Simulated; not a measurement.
Here is the system:

SrZrO3:
```cif
data_O3SrZr
_chemical_formula_sum 'Sr1 Zr1 O3'
_space_group_name_H-M_alt 'P4mm'
_space_group_IT_number 99
_space_group_name_Hall 'P 4 -2'
_cell_length_a 4.11123
_cell_length_b 4.11123
_cell_length_c 4.19216
_cell_angle_alpha 90.000
_cell_angle_beta 90.000
_cell_angle_gamma 90.000
loop_
_atom_site_label
_atom_site_type_symbol
_atom_site_symmetry_multiplicity
_atom_site_Wyckoff_symbol
_atom_site_fract_x
_atom_site_fract_y
_atom_site_fract_z
_atom_site_occupancy
Sr1 Sr 1 b 0.50000 0.50000 0.55394 1
Zr1 Zr 1 a 0.00000 0.00000 0.00406 1
O1 O 1 a 0.00000 0.00000 0.48198 1
O2 O 2 c 0.00000 0.50000 0.95201 1
```

This is the PBEsol-relaxed structure.

All from the unnamed program at the PBEsol level (PAW), unless another level is named. Give the static dielectric constant ε0 (ions relaxed, cell fixed).

91.6 (xx = yy), 29.0 (zz).

What about the Born charges (a third of the trace)?

Sr +2.53, Zr +5.77, O -2.80 to -2.70 e.

Give the electronic dielectric constant ε∞ (DFPT).

4.58 (xx = yy), 4.48 (zz).

Next, the largest static χ(2) component?

5.7 pm/V in magnitude.

The workflow started from a Materials Project entry (that database holds measured and hypothetical structures alike); the Crystallography Open Database copy checked does not list it. COD files the formula under space group No. 62, 63, 221, so this cell is another polymorph or a model. Whether it is the stable phase at ambient conditions was not checked. The PBEsol relaxation kept the symmetry of its start. At this level the phase is dynamically unstable (imaginary phonons). No spin polarisation was allowed. Spin–orbit coupling is left out wherever it is not named.

Potentials: the later of the program's two PAW sets.
